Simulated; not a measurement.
**Computed properties of Sr2TaNO3**

Sr$_{2}$TaNO$_{3}$:
```yaml
crystal:
  lattice:
    - [-1.99572, 2.02507, 6.27558]
    - [1.99572, -2.02507, 6.27558]
    - [1.99572, 2.02507, -6.27558]
  atoms:
    - { symbol: Sr, position: [0.64476, 0.64476, 0.00000] }
    - { symbol: Sr, position: [0.35524, 0.35524, 0.00000] }
    - { symbol: Ta, position: [0.00000, 0.00000, 0.00000] }
    - { symbol: N, position: [0.50000, 0.00000, 0.50000] }
    - { symbol: O, position: [0.83856, 0.83856, 0.00000] }
    - { symbol: O, position: [0.16144, 0.16144, 0.00000] }
    - { symbol: O, position: [0.00000, 0.50000, 0.50000] }
```

Space group Immm (No. 71); conventional cell a = 3.991 Å, b = 4.050 Å, c = 12.551 Å, α = β = γ = 90.00°.

Method: PBEsol in a plane-wave PAW code. Geometry: relaxed at this level of theory. Other levels are named where they apply.

### Cell and energy

Volume per atom: 14.49 Å³
Density: 6.84 g/cm³
Formation energy from the elements (no fitted shifts): -2.55 eV/atom

### Electronic structure

Band gap: 0.59 eV (direct)
Valence-band maximum: at Γ
Conduction-band minimum: at Γ
Electron effective mass: 0.13, 0.20, 22 mₑ (principal values)
Electron effective mass with spin–orbit coupling: 0.13, 0.20, 15 mₑ (principal values)
Hole effective mass: 0.15, 0.52, 4.7 mₑ (principal values)
Hole effective mass with spin–orbit coupling: 0.15, 0.49, 4.5 mₑ (principal values)
HSE06 gap on the PBEsol cell: 1.81 eV
Gap with spin–orbit coupling: 0.57 eV

### Mechanics

Bulk modulus (Birch–Murnaghan fit): 1440 kbar
Pressure derivative B′: 5.0
Elastic constants (relaxed ions, GPa): C11 = 308, C22 = 323, C33 = 261, C12 = 58.2, C13 = 83.8, C23 = 70.2, C44 = 64.1, C55 = 63.5, C66 = 79.0
Mechanical stability: stable (all eigenvalues of C positive)
Hill bulk and shear moduli: 146 and 83.6 GPa
Young's modulus: 211 GPa
Poisson's ratio: 0.26
Debye temperature from the elastic constants: 474 K

### Dielectric response

- Electronic dielectric constant ε∞ (DFPT) = 5.96 (xx), 7.82 (yy), 4.79 (zz)
- Born charges (a third of the trace) = Sr +2.47, Ta +8.47, N -4.64, O -3.34 to -2.72 e

### Phonons

- Highest zone-centre frequency (without LO–TO term) = 633 cm⁻¹
- Zone-centre stability = unstable, softest mode 202i cm⁻¹

The workflow started from a Materials Project entry (that database holds measured and hypothetical structures alike); the Crystallography Open Database copy checked does not list it. With N and O taken as one species the cell has the higher symmetry I4/mmm, so it may be an ordered model of a mixed-site phase. Whether it is the stable phase at ambient conditions was not checked. The cell was relaxed with PBEsol under the symmetry of its start. The run is not spin-polarised. The references are the lowest solids computed at this level, not always the standard phases (solids in place of the gases). Scalar-relativistic: spin–orbit coupling is off unless named, which matters more the heavier the elements.

Potentials: the later of the program's two PAW sets.
